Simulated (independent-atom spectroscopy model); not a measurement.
**X-ray reflectivity of SrTiO₃ / SiO₂**

Simulated: specular X-ray reflectivity by Parratt recursion with Névot-Croce roughness and Henke factors; no beam divergence or background; θ is the grazing angle of incidence, not 2θ. Photon energy 8047.8 eV; layers from the top.

```tsv
layer	density (g/cm³)	thickness (nm)	roughness of its top (nm)
SrTiO₃	4.57	4.93	0.43
SiO₂	2.2	substrate	0.96
```

```
θ (°)  log₁₀ R
  0.1    -0.01
 0.15    -0.03
  0.2    -0.05
 0.25    -0.51
  0.3    -0.80
 0.35    -1.03
  0.4    -1.24
 0.45    -1.45
  0.5    -1.66
 0.55    -1.87
  0.6    -2.09
 0.65    -2.32
  0.7    -2.56
 0.75    -2.80
  0.8    -3.05
 0.85    -3.27
  0.9    -3.46
 0.95    -3.58
    1    -3.64
 1.05    -3.67
  1.1    -3.70
 1.15    -3.73
  1.2    -3.78
 1.25    -3.84
  1.3    -3.91
 1.35    -4.00
  1.4    -4.10
 1.45    -4.20
  1.5    -4.31
 1.55    -4.41
  1.6    -4.52
 1.65    -4.62
  1.7    -4.72
 1.75    -4.80
  1.8    -4.88
 1.85    -4.95
  1.9    -5.02
 1.95    -5.09
    2    -5.16
 2.05    -5.23
  2.1    -5.30
 2.15    -5.37
  2.2    -5.44
 2.25    -5.52
  2.3    -5.60
 2.35    -5.68
  2.4    -5.75
 2.45    -5.83
  2.5    -5.91
 2.55    -5.98
  2.6    -6.06
 2.65    -6.14
  2.7    -6.21
 2.75    -6.29
  2.8    -6.37
 2.85    -6.44
  2.9    -6.52
 2.95    -6.60
    3    -6.67
 3.05    -6.75
```

The reflectivity stays below one half from 0.25° on. Away from its ends the grid shows no minima deeper than 0.02 in log₁₀ R, and log₁₀ R is -6.8 at 3.05°.
